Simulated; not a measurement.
Task: Each is relaxed and computed with PBE (plane waves, PAW). Which is the only metal?
A. Sn3Ge, P-4m2 (Ge on 1a, Sn on 2g, Sn on 1c)
B. Si3Ge, P-4m2 (Si on 2g, Si on 1a, Ge on 1c)
C. AlGaAs2, P-4m2 (Pearson symbol tP8)
D. GeSe, Pnma (Ge on 4c, Se on 4c)

Result: A, Sn3Ge, P-4m2 (Ge on 1a, Sn on 2g, Sn on 1c). Sn3Ge: metal; Si3Ge: gap 0.39 eV (indirect); GeSe: gap 0.86 eV (indirect); AlGaAs2: gap 0.90 eV (direct). Typed or built starts, not in the databases checked: Sn3Ge, P-4m2 (Ge on 1a, Sn on 2g, Sn on 1c); Si3Ge, P-4m2 (Si on 2g, Si on 1a, Ge on 1c); AlGaAs2, P-4m2 (Pearson symbol tP8). Weakly bound layers, chains or molecules computed without a dispersion correction, so cells and soft constants are ill determined: GeSe, Pnma (Ge on 4c, Se on 4c). All cells were relaxed under the symmetry of their starts (and spin orders); stability against distortions was not tested throughout. Scalar-relativistic: spin–orbit coupling is off unless named, which matters more the heavier the elements.

Potentials: the earlier of the program's two PAW sets.
